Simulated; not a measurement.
Total density of states per atom from plane-wave PAW r²SCAN, in 0.25 eV bins, energy from the Fermi level:

```
E (eV) | states/eV/atom
    -7.85 | ####### 0.83
    -7.60 | ##### 0.66
    -7.35 | ##### 0.57
    -7.10 |  0.00
    -6.85 |  0.00
    -6.60 |  0.00
    -6.35 |  0.00
    -6.10 |  0.00
    -5.85 |  0.00
    -5.60 |  0.00
    -5.35 |  0.00
    -5.10 |  0.00
    -4.85 |  0.00
    -4.60 |  0.01
    -4.35 | ##### 0.65
    -4.10 | #### 0.54
    -3.85 | # 0.14
    -3.60 | ## 0.19
    -3.35 | ######## 0.96
    -3.10 | ###### 0.73
    -2.85 | ############ 1.49
    -2.60 | ########## 1.15
    -2.35 | ############# 1.54
    -2.10 | ############ 1.41
    -1.85 | ############################## 3.64
    -1.60 | ################### 2.33
    -1.35 | ######### 1.05
    -1.10 | #### 0.54
    -0.85 | ########## 1.27
    -0.60 | ######## 0.95
    -0.35 | ####### 0.81
    -0.10 | ##### 0.66
     0.15 | ###### 0.73
     0.40 | ###### 0.67
     0.65 | ###### 0.78
     0.90 | ####### 0.80
     1.15 | #### 0.49
     1.40 | ### 0.34
     1.65 | # 0.12
     1.90 | ### 0.34
     2.15 | ##### 0.66
     2.40 | ############# 1.54
     2.65 | ####################### 2.76
```

Problem. Pick the material that matches.
A) HfSiSe, P4/nmm (Hf on 2c, Si on 2a, Se on 2c)
B) LaSiNi, I4_1md (La on 4a, Si on 4a, Ni on 4a)
C) SiS2, rutile
D) NiCl2, R-3m (Ni on 3a, Cl on 6c)

Solution. B, LaSiNi, I4_1md (La on 4a, Si on 4a, Ni on 4a). Within 0.5 eV of the Fermi level: La 5d 32 %, Si 3p 28 %, Ni 3d 28 %. Projections are on Löwdin-orthogonalised atomic valence shells; empty p or d shells of many metals are not among them.

The workflow started from a Materials Project entry (that database holds measured and hypothetical structures alike); the Crystallography Open Database copy checked does not list it. With Si and Ni taken as one species the cell has the higher symmetry I4_1/amd, so it may be an ordered model of a mixed-site phase. Whether it is the stable phase at ambient conditions was not checked. The r²SCAN relaxation kept the symmetry of its start; its stability against distortions is not shown here. The run is not spin-polarised. Spin–orbit coupling is left out wherever it is not named.

Potentials: the later of the program's two PAW sets.
